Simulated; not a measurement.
The relaxed structure here is a generated cell of Be: the first start was made by a random draw of sites in a space group, and the end was not matched to a known phase here, so it may be hypothetical. Known forms of Be include space group No. 194.

One stationary structure of Be. Space group Fm-3m (No. 225), fcc (Cu type). All values below come from PBE (plane waves to 420 eV, PAW, scalar-relativistic).

```cif
data_Be4
_chemical_formula_sum 'Be4'
_space_group_name_H-M_alt 'Fm-3m'
_space_group_IT_number 225
_space_group_name_Hall '-F 4 2 3'
_cell_length_a 3.15826
_cell_length_b 3.15826
_cell_length_c 3.15826
_cell_angle_alpha 90.000
_cell_angle_beta 90.000
_cell_angle_gamma 90.000
loop_
_atom_site_label
_atom_site_type_symbol
_atom_site_symmetry_multiplicity
_atom_site_Wyckoff_symbol
_atom_site_fract_x
_atom_site_fract_y
_atom_site_fract_z
_atom_site_occupancy
Be1 Be 4 a 0.00000 0.00000 0.00000 1
```
(The calculation used a cell of 1 atom; values per cell refer to that cell.)

| Item | Value |
|---|---|
| Volume per atom | 7.88 Å³ |
| Band gap | no gap (metallic) |
| Density of states at the Fermi level | about 0.14 states/eV/atom (0.05 eV Fermi–Dirac broadening, 25×25×25 k-mesh) |
| Shortest distances | Be–Be 2.23 Å |
| k-mesh | 25×25×25 |

No spin polarisation in the result.

The run could not lose the symmetry of its start, so the end can be a saddle point.
